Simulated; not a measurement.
AuCu3-type AcMn3

The computed numbers are results of PBEsol, scalar-relativistic (collinear spin) in a plane-wave PAW code at 600 eV, 8×8×8 k-mesh, Gaussian smearing of 0.05 eV. The datasets are the program's generated set soft_2.

```cif
data_structure
_symmetry_space_group_name_H-M 'Pm-3m'
_symmetry_Int_Tables_number 221
_cell_length_a 4.1525
_cell_length_b 4.1525
_cell_length_c 4.1525
_cell_angle_alpha 90.000
_cell_angle_beta 90.000
_cell_angle_gamma 90.000
_cell_volume 71.60
loop_
_atom_site_label
_atom_site_type_symbol
_atom_site_symmetry_multiplicity
_atom_site_Wyckoff_symbol
_atom_site_fract_x
_atom_site_fract_y
_atom_site_fract_z
_atom_site_occupancy
Ac1 Ac 1 a 0.00000 0.00000 0.00000 1
Mn1 Mn 3 c 0.00000 0.50000 0.50000 1
```

The start was a prototype's sites filled with these elements, not a measured cell.

Magnetic state: ferromagnetic, site spin moments Mn 3.15 μB.

The cell above was scaled in volume, its shape and atoms being fixed by the lattice's symmetry. Energies are counted from the cell above.

The cell is relaxed to zero pressure at this level.

```csv
V (Å³/atom),ΔE (meV/atom),P (GPa),largest moment (μB)
17.18,8.0,3.8,3.11
17.54,1.8,1.8,3.13
17.90,0.0,0.0,3.15
18.26,2.0,-1.5,3.17
18.62,?,?,?
```

Q: Fill in the withheld row.

A: ΔE (meV/atom): 6.8, P (GPa): -2.6, largest moment (μB): 3.21.

Q: Can a bulk modulus be trusted from these points?

A: No. The energies are smooth (scatter 0.03 meV/atom), but the fit's B0′ of 9.2 is out of the usual range: the curve is too flat or too lopsided over this range, or mesh noise enters, and a third-order form can't fix it.

These numbers lack spin–orbit coupling. The run wasn't fully tested for a lower electronic state. Site moments are of spin, integrated over atomic spheres. Only parallel moments were tried, so the real magnetic order may be another. The run is a metal.

Timing: 5 of the runs behind this (inputs of 4 atoms) took 18 to 49 s of wall time each (median 20 s), on 4 threads (processor not recorded). Launch command: `dft run input.yaml --threads 4 --pin off --max-ram 4096MiB --backend cpu --events-out ev --progress --plain --runs-dir out`. The program was a development build.
